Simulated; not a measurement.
Crystals of one structure type (zinc blende) and one family of elements, relaxed and computed with r²SCAN (plane waves, PAW).

```
crystal  gap (eV)    ε∞
-------  --------  ----
BAs          1.37  9.31
BP           1.41  8.74
GaP          1.85     ?
AlN          3.93  4.26
BN           4.99  4.46
```

Fit a straight line to ln ε∞ against ln E_g and predict the withheld value.

Least squares on the 4 shown rows: ln ε∞ = -0.61 × ln E_g + (2.390), with a scatter of 7.3 %. For GaP this gives 7.50. The run itself gave 9.35, a miss of 19.8 % of that, well beyond the scatter of the shown rows. But four points fix a line with two parameters only loosely, so their scatter understates how far a new crystal can fall from it.

All cells were relaxed under the symmetry of their starts. Scalar-relativistic: spin–orbit coupling is off unless named, which matters more the heavier the elements.

Potentials: the earlier of the program's two PAW sets. The files were generated under PBE; for other functionals the program regenerates the frozen cores, and for LDA and PBEsol the local potential too.
